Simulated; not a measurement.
Structure search for HfBiO

Method: DFT PBE, scalar-relativistic, plane waves, PAW. All cells share a 420 eV cutoff and Γ-centred k meshes spaced at most about 0.3 Å⁻¹ (about 0.25 or finer for metals, 2π included). No spin polarisation.

Energies over the elements count from the elements' standard structures at the same level (O₂ as a molecule), with no fitted energy shifts.

These are static total energies at zero pressure. Larger cells and other orderings weren't all tried, so the list isn't exhaustive. No dispersion correction is applied, so the spacing and binding between layers, chains or molecules are poorly described (P4/nmm), and this can change margins and order among such cells. These runs have no spin–orbit coupling, which can matter for Bi and Hf. In P4/mmm, P-6m2 at 18.9 Å³/atom, P-6m2 at 21.3 Å³/atom an odd number of electrons in the primitive cell allows no gap without spin; a larger cell or a magnetic state could open one. A magnetic state wasn't ruled out in cells without spin, among them P4/mmm, P-6m2 at 18.9 Å³/atom, P-6m2 at 21.3 Å³/atom.

Invented guesses were relaxed alike, and ends that match in structure were merged. ΔE counts from the first row. Coordination counts O atoms around Bi and Hf (those within 1.25 times the shortest such distance or 1.15 times the sum of covalent radii, 1.27 where that leaves under three; the shortest distance is added where it exceeds 1.18 times the sum of covalent radii). The ends were matched against large subsets of the Crystallography Open Database and the Materials Project, so a missing match doesn't prove that a structure is unreported.

```csv
#,reached from,type and space group,atoms,Å³/atom,coordination,ΔE (meV/atom),gap on mesh (eV),in databases
1,BiOF type (P4/nmm),P4/nmm (No. 129),6,21.8,"Hf 4, Bi 4 from 3.7 Å",0,0.00,no match
2,DyCoC type (P4/mmm),P4/mmm (No. 123),3,19.9,"Hf 4, Bi 8 from 3.8 Å",261,0.00,no match
3,TbSbPd type (P6_3/mmc),P6_3/mmc (No. 194),6,18.9,"Hf 6 from 3.0 Å, Bi 3 from 2.5 Å",1711,0.00,no match
4,PrNiSb type (P-6m2),P-6m2 (No. 187),3,18.9,"Hf 6 from 3.1 Å, Bi 3 from 2.6 Å",1770,0.00,no match
5,TbAlGa type (P-6m2),P-6m2 (No. 187),3,21.3,"Hf 6 from 3.2 Å, Bi 6 from 3.2 Å",2217,0.00,no match
```

The lowest: Space group P4/nmm (No. 129), tetragonal, a = 3.571 Å, c = 10.253 Å. Hf has 4 O at 2.15 Å, 4 Bi at 3.27 Å and 8 Hf at 3.49–3.57 Å; around Bi lie 4 Hf at 3.27 Å, 4 Bi at 3.57 Å and 4 O at 3.73 Å; O has 4 Hf at 2.15 Å, 4 O at 2.52 Å, 4 O at 3.57 Å and 4 Bi at 3.73 Å. Its energy over the elements is −1.73 eV/atom. It lies below the elements, which doesn't yet make it stable against other compounds or structures. An observed structure of this formula, if there is one, may be missing.

```
Hf Bi O
1.0
     3.57059    0.00000    0.00000
     0.00000    3.57059    0.00000
     0.00000    0.00000   10.25300
Hf Bi O
2 2 2
Direct
  0.00000 0.50000 0.88259
  0.50000 0.00000 0.11741
  0.00000 0.50000 0.31996
  0.50000 0.00000 0.68004
  0.00000 0.00000 0.00000
  0.50000 0.50000 0.00000
```

The second: Space group P4/mmm (No. 123), tetragonal, a = 3.128 Å, c = 6.097 Å. Hf has 4 O at 2.21 Å, 2 Bi at 3.05 Å and 4 Hf at 3.13 Å; Bi has 2 Hf at 3.05 Å and 4 Bi at 3.13 Å; O is surrounded by 4 Hf at 2.21 Å. Counting O atoms around Bi and Hf, the first has Hf 4, Bi 4 from 3.7 Å and the second has Hf 4, Bi 8 from 3.8 Å. Cells relaxed within their symmetry can be saddle points.

```cif
data_structure
_symmetry_space_group_name_H-M 'P 1'
_symmetry_Int_Tables_number 1
_cell_length_a 3.1275
_cell_length_b 3.1275
_cell_length_c 6.0967
_cell_angle_alpha 90.000
_cell_angle_beta 90.000
_cell_angle_gamma 90.000
_cell_volume 59.63
loop_
_atom_site_label
_atom_site_type_symbol
_atom_site_fract_x
_atom_site_fract_y
_atom_site_fract_z
_atom_site_occupancy
Hf1 Hf 0.50000 0.50000 0.00000 1
Bi1 Bi 0.50000 0.50000 0.50000 1
O1 O 0.00000 0.00000 0.00000 1
```

Some types were kept out of the candidates beforehand, so the set may lack a known form.
